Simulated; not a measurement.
BaTe (rock salt), relaxed with LDA (plane waves, PAW): a = b = c = 6.8664 Å, α = β = γ = 90.00°.

| Property | Value |
|---|---|
| gap (eV) | 1.36 |
| ΔH_f (eV/atom) | -1.81 |
| B₀ by P(V) fit (GPa) | 35.3 |
| electron conductivity mass (mₑ) | 0.34 |

Problem. The same phase is relaxed and computed with PBE in the same code. What are the cell and these values now?

Solution. a = 7.065 Å, b = 7.065 Å, c = 7.065 Å, α = 90.00°, β = 90.00°, γ = 90.00°.

- gap (eV): 1.66
- ΔH_f (eV/atom): -1.82
- B₀ by P(V) fit (GPa): 28.6
- electron conductivity mass (mₑ): 0.38

All cells were relaxed under the symmetry of their starts (and spin orders); stability against distortions was not tested throughout. Scalar-relativistic: spin–orbit coupling is off unless named, which matters more the heavier the elements.

Potentials: the later of the program's two PAW sets.

The program is a plane-wave DFT code.

Formation energies count from the lowest solids of the elements computed at the same level, not from gases.
